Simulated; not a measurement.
SiC (rock salt, space group No. 225), plane-wave PAW PBEsol, all energies at zero smearing, with the estimated change up to a 700 eV cutoff added, with one set of potentials and settings (totals compare only within such a set). Cell of 2 atoms (1 Si, 1 C): -867.402 eV.

```
element                reference phase  E (eV/atom)
-------  -----------------------------  -----------
Si          Fd-3m, 2 atoms in the cell    -621.4938
C        P6_3/mmc, 4 atoms in the cell    -246.6953
```

Formation energy per atom, worked out: (-867.402 − 1×(-621.4938) − 1×(-246.6953))/2 = 0.394 eV/atom (38 kJ per mol of atoms), at 0 K, without zero-point energy or fitted corrections.

Space group Fm-3m (rock salt). This is a known high-pressure phase of the composition, computed here at zero pressure and temperature. The PBEsol relaxation kept the symmetry of its start; of distortions, only those at the zone centre were tested. Its formation energy is positive at this level, so the cell may be metastable or incomplete. The references are the lowest solids computed at this level, not always the standard phases.

Potentials: the earlier of the program's two PAW sets. The files were generated under PBE; for other functionals the program regenerates the frozen cores, and for LDA and PBEsol the local potential too.
